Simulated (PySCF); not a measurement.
**HISe (SMILES [SeH]I): properties at several levels of theory**

**Molecular properties.** Dipole moment: 0.69 D (PBE/def2-TZVPD, PySCF) [1]. Dipole moment: 0.75 D (r2SCAN/def2-TZVPD, PySCF) [1]. Highest occupied level: -5.70 eV (PBE/def2-TZVPD, PySCF) [1]. Highest occupied level: -5.95 eV (r2SCAN/def2-TZVPD, PySCF) [1]. Mean static polarisability: 67.6 bohr³ (PBE/def2-TZVPD, PySCF) [1]. Mean static polarisability: 65.5 bohr³ (r2SCAN/def2-TZVPD, PySCF) [1]. Orbital gap: 1.93 eV (PBE/def2-TZVPD, PySCF) [1]. Orbital gap: 2.26 eV (r2SCAN/def2-TZVPD, PySCF) [1].

[1] gas phase, geometry B3LYP-D3(BJ)/def2-TZVP.

Each value carries the errors of the level beside it; levels differ from row to row.
